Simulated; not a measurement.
# How far is this GaSi from the hull?

Theory: DFT PBE, scalar-relativistic, plane waves, PAW. All cells share a 420 eV cutoff and Γ-centred k meshes spaced at most about 0.3 Å⁻¹ (about 0.25 or finer for metals, 2π included). No spin polarisation.

Formation energies are uncorrected and refer to the elements' standard structures at the same level.

All energies are static (0 K, no zero-point motion).

The competitors are the elements and 1 reference phase of this chemical system (from databases or known types: Ga3Si), relaxed at the same level; other known phases may be missing.

The candidate was reached from: random cell.

```cif
data_structure
_symmetry_space_group_name_H-M 'P4/mmm'
_symmetry_Int_Tables_number 123
_cell_length_a 2.6064
_cell_length_b 2.6064
_cell_length_c 5.2379
_cell_angle_alpha 90.000
_cell_angle_beta 90.000
_cell_angle_gamma 90.000
_cell_volume 35.58
loop_
_atom_site_label
_atom_site_type_symbol
_atom_site_symmetry_multiplicity
_atom_site_Wyckoff_symbol
_atom_site_fract_x
_atom_site_fract_y
_atom_site_fract_z
_atom_site_occupancy
Ga1 Ga 1 d 0.50000 0.50000 0.50000 1
Si1 Si 1 c 0.50000 0.50000 0.00000 1
```

Question: Where does it stand against these competitors?

Answer: Not stable. Its formation energy is 0.266 eV/atom. The lowest competing mixture at this composition is this:

| phase | space group | source | share of atoms | ΔE_f (eV/atom) |
| --- | --- | --- | --- | --- |
| Ga | - | element | 0.5000 | -0.0013 |
| Si | - | element | 0.5000 | -0.0007 |

The lowest database cells of Ga (-0.0013) and Si (-0.0007) lie slightly below the reference, hence the non-zero entries.

The mixture lies at -0.001 eV/atom, and the candidate lies 0.27 eV/atom above it. The candidate matches no cell in the subsets of the Crystallography Open Database and the Materials Project at hand. A phase this far over the hull is unlikely to be made. Shaken at random and relaxed again it fell by 45 meV/atom, so it probably isn't a firm minimum.
